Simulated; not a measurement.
The relaxed structure here is a generated cell of MoSe2: the first start was made by placing the elements on the sites of a structure type, and the end was not matched to a known phase here, so it may be hypothetical. Known forms of MoSe2 include space group No. 194.

The end point of a relaxation of MoSe2. Space group Pnma (No. 62). Calculation: PBEsol (plane waves to 420 eV, PAW, scalar-relativistic).

```cif
data_Mo4Se8
_chemical_formula_sum 'Se8 Mo4'
_space_group_name_H-M_alt 'P 1'
_space_group_IT_number 1
_cell_length_a 7.09251
_cell_length_b 3.35931
_cell_length_c 8.97377
_cell_angle_alpha 90.000
_cell_angle_beta 90.000
_cell_angle_gamma 90.000
loop_
_space_group_symop_operation_xyz
  'x, y, z'
loop_
_atom_site_label
_atom_site_type_symbol
_atom_site_fract_x
_atom_site_fract_y
_atom_site_fract_z
_atom_site_occupancy
Se1 Se 0.01094 0.25000 0.36458 1
Se2 Se 0.51094 0.25000 0.13542 1
Se3 Se 0.98906 0.75000 0.63542 1
Se4 Se 0.48906 0.75000 0.86458 1
Se5 Se 0.62722 0.25000 0.60763 1
Se6 Se 0.12722 0.25000 0.89237 1
Se7 Se 0.37278 0.75000 0.39237 1
Se8 Se 0.87278 0.75000 0.10763 1
Mo1 Mo 0.25029 0.25000 0.58702 1
Mo2 Mo 0.75029 0.25000 0.91298 1
Mo3 Mo 0.74971 0.75000 0.41298 1
Mo4 Mo 0.24971 0.75000 0.08702 1
```

- Volume per atom = 17.82 Å³
- Band gap = zero (metallic)
- Density of states at the Fermi level = about 0.49 states/eV/atom (0.05 eV Fermi–Dirac broadening, 6×11×5 k-mesh)
- Shortest distances = Mo–Se 2.54 Å; Se–Se 2.96 Å; Mo–Mo 3.36 Å
- k-mesh = 6×11×5

Band energies at high-symmetry points (eV from the Fermi level; labels of this space group; no spin-orbit coupling), from −5 eV up to 2.3 eV:

```json
[
 {"point": "Γ", "energies": "-4.46 -4.36 -4.14 -3.97 -3.58 -3.52 -3.47 -2.93 -2.93 -2.78 -2.64 -2.50 -2.38 -1.75 -1.74 -1.54 -1.13 -1.11 -0.87 -0.64 -0.10 -0.03 -0.03 0.44 0.45 0.77 1.01 1.30 1.56 1.75 1.87 1.94 2.07"},
 {"point": "X", "energies": "-4.63 -4.63 -4.14 -4.14 -3.84 -3.84 -3.54 -3.54 -2.81 -2.81 -2.32 -2.32 -2.16 -2.16 -1.37 -1.37 -1.12 -1.12 -0.83 -0.83 -0.36 -0.36 0.00 0.00 0.76 0.76 1.35 1.35 1.85 1.85 1.96 1.96 2.27 2.27"},
 {"point": "S", "energies": "-4.82 -4.82 -4.82 -4.82 -3.96 -3.96 -3.96 -3.96 -2.46 -2.46 -2.46 -2.46 -2.18 -2.18 -2.18 -2.18 -0.41 -0.41 -0.41 -0.41 0.50 0.50 0.50 0.50 1.18 1.18 1.18 1.18 2.20 2.20 2.20 2.20"},
 {"point": "Y", "energies": "-4.57 -4.57 -4.35 -4.35 -3.97 -3.97 -3.89 -3.89 -3.84 -3.84 -3.06 -3.06 -2.52 -2.52 -2.16 -2.16 -0.94 -0.94 0.09 0.09 0.59 0.59 1.09 1.09 1.35 1.35 1.71 1.71 2.13 2.13"},
 {"point": "Z", "energies": "-4.72 -4.72 -3.76 -3.76 -3.74 -3.74 -3.32 -3.32 -3.01 -3.01 -2.65 -2.65 -2.00 -2.00 -1.53 -1.53 -1.17 -1.17 -1.17 -1.17 -0.02 -0.02 0.31 0.31 0.42 0.42 1.43 1.43 1.45 1.45 1.59 1.59"},
 {"point": "U", "energies": "-3.73 -3.73 -3.66 -3.66 -3.36 -3.36 -3.01 -3.01 -2.20 -2.20 -2.04 -2.04 -1.76 -1.76 -1.18 -1.18 -0.92 -0.92 -0.79 -0.79 0.02 0.02 1.35 1.35 1.42 1.42 1.45 1.45 2.14 2.14 2.25 2.25"},
 {"point": "R", "energies": "-4.92 -4.92 -4.92 -4.92 -3.48 -3.48 -3.48 -3.48 -2.97 -2.97 -2.97 -2.97 -2.00 -2.00 -2.00 -2.00 -0.36 -0.36 -0.36 -0.36 0.83 0.83 0.83 0.83 1.21 1.21 1.21 1.21 1.78 1.78 1.78 1.78"},
 {"point": "T", "energies": "-4.75 -4.75 -4.54 -4.54 -4.30 -4.30 -3.75 -3.75 -3.33 -3.33 -3.17 -3.17 -2.37 -2.37 -2.18 -2.18 -0.85 -0.85 0.44 0.44 0.81 0.81 1.19 1.19 1.44 1.44 1.51 1.51 1.85 1.85"}
]
```

No spin polarisation in the result.

The run could not lose the symmetry of its start: the end is stationary, and may be a saddle point rather than a minimum.
